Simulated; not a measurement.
The cell whose phonons are given is a generated cell of Ti: the first start was made by placing the elements on the sites of a structure type, and the end was not matched to a known phase here, so it may be hypothetical. Known forms of Ti include space group No. 194.

Phonons of a relaxed structure of Ti by density-functional perturbation theory (low response-accuracy setting, no LO–TO term) at Γ and zone-boundary points with q components 0 or ½ of the primitive reciprocal vectors. Method: PBEsol (plane waves to 420 eV, PAW, scalar-relativistic). Γ-centred k-mesh 22×22×22, Fermi–Dirac smearing 0.05 eV. The values are rounded to 5 cm⁻¹; in metals and narrow-gap cells they move by 10 % and more with mesh and smearing.

```yaml
crystal:
  lattice:
    - [-1.68628, 1.68628, 1.45364]
    - [1.68628, -1.68628, 1.45364]
    - [1.68628, 1.68628, -1.45364]
  atoms:
    - { symbol: Ti, position: [0.50000, 0.50000, 0.00000] }
```

Space group I4/mmm (No. 139), AFLOW prototype A_tI2_139_a (A_a).

| q | wavenumbers (cm⁻¹; i marks imaginary) |
|---|---|
| Γ | 0 (×3) |
| N (½, 0, 0) | 100i, 135, 195 |
| X (½, ½, 0) | 120i, 105, 115 |
| M (½, ½, ½) | 225 (×3) |

Question: What do these wavenumbers say about the structure?

Answer: It is dynamically unstable: imaginary modes at N (½, 0, 0) (100i cm⁻¹), X (½, ½, 0) (120i cm⁻¹).

Question: The atoms are displaced along the most unstable mode at X (½, ½, 0) (largest move 0.15 Å) and cell and atoms are relaxed. What results?

Answer: The pattern moves Ti by 1.00 (largest amplitude of each element, relative to the largest of all) and lowers the symmetry to Cmcm (No. 63) in a cell of 2 atoms. On relaxation it does not go back: it reaches P6₃/mmc (No. 194), hcp (Mg type), 0.09 eV/atom below the parent; volume +1.1 %.

Ti has the hexagonal space group P6₃/mmc (No. 194), the hcp (Mg type) structure, Pearson symbol hP2. Lattice parameters: a = 2.901 Å, b = 2.901 Å, c = 4.590 Å, α = 90.00°, β = 90.00°, γ = 120.00°. Ti on 2d is coordinated by 12 Ti at 2.841–2.901 Å (anticuboctahedral). (Neighbours: up to the widest gap in distance over summed covalent radii, below 1.35, at either atom.)

No spin polarisation in the result.
